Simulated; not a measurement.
**CmF2, relaxed from a CdCl2-type start to space group Fm-3m (read at 0.02 Å)**

Level of theory: DFT, PBE, scalar-relativistic, collinear spin; plane waves to 420 eV with PAW datasets, Γ-centred 10×10×10 mesh, 0.05 eV Gaussian smearing; PAW files: the program's generated set soft_2.

```cif
data_structure
_symmetry_space_group_name_H-M 'P 1'
_symmetry_Int_Tables_number 1
_cell_length_a 4.1338
_cell_length_b 4.1338
_cell_length_c 4.1338
_cell_angle_alpha 59.986
_cell_angle_beta 59.986
_cell_angle_gamma 59.986
_cell_volume 49.93
loop_
_atom_site_label
_atom_site_type_symbol
_atom_site_fract_x
_atom_site_fract_y
_atom_site_fract_z
_atom_site_occupancy
Cm1 Cm 0.00000 0.00000 0.00000 1
F1 F 0.25004 0.25004 0.25004 1
F2 F 0.74996 0.74996 0.74996 1
```

The cell came from substitution into a structure type; whether the compound takes it is for experiment to say.

Magnetic state: ferromagnetic, site spin moments Cm 6.04 μB.

Q: Which orbitals carry the states at the Fermi level, and how many states are there?

A: Within 0.1 eV of it: Cm 5f 60 %, Cm 6d 19 %, Cm 7s 13 % (shares among the projected shells). The Fermi level sits on a steep edge: the density of states is 2.5, 1.1 and 0.4 states/eV per cell at −0.1, 0 and +0.1 eV.

Density of states (tetrahedra, averaged over 0.4 eV; states/eV per cell of 3 atoms; energy in eV from the Fermi level; projections on Löwdin-orthogonalised atomic orbitals, summed over sites):

```
    E  total  Cm 5f down  Cm 5f up  F 2p  Cm 6d up  Cm 6d down  Cm 7s
-7.65    8.5         0.1       0.1   8.1       0.1         0.1    0.0
-7.25    0.0         0.0       0.0   0.0       0.0         0.0    0.0
-6.85    0.0         0.0       0.0   0.0       0.0         0.0    0.0
-6.45    0.0         0.0       0.0   0.0       0.0         0.0    0.0
-6.05    0.0         0.0       0.0   0.0       0.0         0.0    0.0
-5.65    0.0         0.0       0.0   0.0       0.0         0.0    0.0
-5.25    0.0         0.0       0.0   0.0       0.0         0.0    0.0
-4.85    0.0         0.0       0.0   0.0       0.0         0.0    0.0
-4.45    0.0         0.0       0.0   0.0       0.0         0.0    0.0
-4.05    0.0         0.0       0.0   0.0       0.0         0.0    0.0
-3.65    0.0         0.0       0.0   0.0       0.0         0.0    0.0
-3.25   13.0         0.0      12.9   0.1       0.0         0.0    0.0
-2.85    4.5         0.0       4.3   0.2       0.0         0.0    0.0
-2.45    0.0         0.0       0.0   0.0       0.0         0.0    0.0
-2.05    0.0         0.0       0.0   0.0       0.0         0.0    0.0
-1.65    0.0         0.0       0.0   0.0       0.0         0.0    0.0
-1.25    0.1         0.0       0.0   0.0       0.0         0.0    0.1
-0.85    0.1         0.0       0.0   0.0       0.0         0.0    0.1
-0.45    0.6         0.3       0.0   0.0       0.0         0.1    0.1
-0.05    1.9         1.2       0.0   0.1       0.0         0.4    0.2
 0.35   12.7        11.8       0.0   0.2       0.4         0.1    0.1
 0.75    5.1         3.5       0.0   0.2       0.8         0.2    0.2
 1.15    1.5         0.3       0.0   0.1       0.3         0.5    0.1
 1.55    0.9         0.1       0.0   0.0       0.5         0.2    0.1
 1.95    1.9         0.0       0.0   0.1       1.4         0.1    0.2
 2.35    2.8         0.0       0.0   0.1       1.7         0.6    0.2
 2.75    2.4         0.0       0.0   0.1       0.8         1.2    0.2
 3.15    3.2         0.0       0.0   0.1       1.1         1.5    0.2
 3.55    1.5         0.0       0.0   0.1       0.4         0.7    0.1
 3.95    1.7         0.0       0.0   0.1       0.2         1.2    0.1
 4.35    2.4         0.0       0.0   0.3       1.6         0.4    0.0
 4.75    2.4         0.0       0.0   0.2       1.6         0.2    0.3
 5.15    0.9         0.0       0.0   0.1       0.1         0.1    0.5
 5.55    2.4         0.0       0.0   0.3       0.0         1.6    0.4
 5.95    3.0         0.0       0.0   0.2       0.0         1.9    0.6
```

Without a U or exact exchange the f states pile up at the Fermi level, so the metal found here may be the functional's error. These numbers lack spin–orbit coupling. The run wasn't fully tested for a lower electronic state. Site moments are of spin, integrated over atomic spheres.

The run behind this (3 atoms in its input, 2 SCF iterations) took 82 s of wall time on 2 threads (processor not recorded). The program was a development build.
